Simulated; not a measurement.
CeFe2:
```xyz
6
Lattice="0.0000 3.6770 3.6770 3.6770 0.0000 3.6770 3.6770 3.6770 0.0000" Properties=species:S:1:pos:R:3 pbc="T T T"
Ce     5.5155     5.5155     5.5155
Ce     3.6770     3.6770     3.6770
Fe     2.7577     2.7577     0.9192
Fe     2.7577     0.9192     2.7577
Fe     0.9192     0.9192     0.9192
Fe     0.9192     2.7577     2.7577
```
The run started spin-polarised and ended ferrimagnetic, with the Ce moments opposite to the Fe moments.

Relaxed with r²SCAN. Special points in fractions of this cell's reciprocal vectors: Γ (0.000, 0.000, 0.000); X (0.500, 0.000, 0.500); U (0.625, 0.250, 0.625); K (0.375, 0.375, 0.750); L (0.500, 0.500, 0.500); W (0.500, 0.250, 0.750).

Task: List the band energies nearest the Fermi level at these points for r²SCAN (plane waves, PAW).

Result: In eV from the Fermi level; about four levels below and three above (degenerate sets whole), none deeper than 8.9 eV; points with the same levels are listed once.

| k | below | above |
|---|---|---|
| Γ ↑ | -1.13 -1.13 -1.11 -1.11 -1.11 | 0.37 0.76 0.76 0.76 |
| X ↑ | -2.25 -2.25 -2.18 -2.18 | 0.55 0.55 0.65 0.65 |
| U ↑ | -2.30 -2.17 -1.82 -0.24 | 0.48 0.94 1.04 |
| L ↑ | -2.40 -2.40 -2.14 -2.14 -1.11 | 0.30 0.30 0.48 |
| W ↑ | -2.31 -2.31 -1.89 -1.89 | 0.20 0.20 0.92 0.92 |
| Γ ↓ | -0.18 -0.14 -0.14 -0.14 | 0.11 0.11 0.11 |
| X ↓ | -0.67 -0.67 -0.38 -0.38 | 0.62 0.62 0.66 0.66 0.66 0.66 |
| U ↓ | -0.77 -0.76 -0.76 -0.31 -0.20 -0.05 | 0.29 0.49 0.50 |
| L ↓ | -0.94 -0.14 -0.09 -0.09 | 0.24 0.29 0.29 |
| W ↓ | -0.74 -0.74 -0.60 -0.60 | 0.07 0.07 0.21 0.21 |

Space group Fd-3m (cubic Laves (MgCu2 type)). The workflow started from a Materials Project entry (that database holds measured and hypothetical structures alike); the Crystallography Open Database files this formula in space group No. 227, but the cells were not matched. Its standing as an ambient phase is unchecked. Symmetry was held in the r²SCAN relaxation; whether a distortion lowers the energy is not shown. Spin order of the final state: ferrimagnetic, chosen from 3 collinear starts compared on coarse meshes (ties went to the first, and starts can fall back to one state), not a proven ground state. The 4f shell is in the valence, and the state reached may lie above the lowest one. Other orbital occupations within this spin state were not tried. No Hubbard U is applied. Spin–orbit coupling is left out wherever it is not named.

Potentials: the later of the program's two PAW sets.
